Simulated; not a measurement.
Starting cell, SiS$_{2}$ as relaxed with PBE (SiS2 type, space group Ibam):

```xyz
6
Lattice="-3.1830 5.5567 2.7963 3.1830 -5.5567 2.7963 3.1830 5.5567 -2.7963" Properties=species:S:1:pos:R:3 pbc="T T T"
S      2.0274     4.4040     2.7963
S      1.1556    -1.1527     2.7963
S      2.0274     6.7093     0.0000
S      1.1556     1.1527     0.0000
Si     0.0000     0.0000     4.1944
Si     0.0000     0.0000     1.3981
```

Two-dimensional scan of atom 1 (S, nearest neighbour Si at 2.149 Å; its periodic images, 5.6 Å or more away, move with it): u runs along (0.707, 0.707, 0.000), v along (0.000, 0.000, 1.000) (Cartesian). Cell and other atoms are fixed.

All values below come from PBE (plane waves to 420 eV, PAW, scalar-relativistic). k mesh 6×6×6 (Γ-centred), Fermi-Dirac smearing 0.05 eV. Energies are smeared free energies. Points where atoms come too close for the PAW data are left out (x in tables, blank in figures). SiS2 was relaxed with its symmetry unable to fall. This is the chain structure of SiS2 with its chains too far apart: PBE without a dispersion correction hardly binds them, and the relaxation swelled the cell from 24.9 to 33.0 Å³/atom.

Changes of ΔE (meV/cell) from the point u = 0.000 Å, v = 0.000 Å when one coordinate moves alone (two changes are said to add if the coupling is within 5 % of the smaller one, nearly so within 20 %):

```
point                      change
-------------------------  ------
u = 0.000 Å, v = -0.540 Å  1592.0
u = 0.000 Å, v = -0.270 Å   403.3
u = -0.540 Å, v = 0.000 Å  1634.8
u = -0.270 Å, v = 0.000 Å   526.7
u = 0.270 Å, v = 0.000 Å    850.0
u = 0.540 Å, v = 0.000 Å   4159.2
u = 0.000 Å, v = 0.270 Å    403.3
u = 0.000 Å, v = 0.540 Å   1592.0
```

Question: Do the two effects add at u = 0.270 Å, v = 0.270 Å? Give the computed change.

Answer: The sum of the single changes is 850.0 + (403.3) = 1253.3; the calculation gives 1883.0, so the coupling contributes 629.7 (over 20 % of the smaller single change, not additive).

Question: Do the two effects add at u = -0.270 Å, v = 0.540 Å? Give the computed change.

Answer: The sum of the single changes is 526.7 + (1592.0) = 2118.7; the calculation gives 1198.4, so the coupling contributes -920.3 (over 20 % of the smaller single change, not additive).

Question: Do the two effects add at u = -0.540 Å, v = -0.270 Å? Give the computed change.

Answer: The sum of the single changes is 1634.8 + (403.3) = 2038.1; the calculation gives 1720.2, so the coupling contributes -317.9 (over 20 % of the smaller single change, not additive).

(A displaced cell: forces are minus the slopes of the energy, force constants its curvatures, and phonons follow from these.)
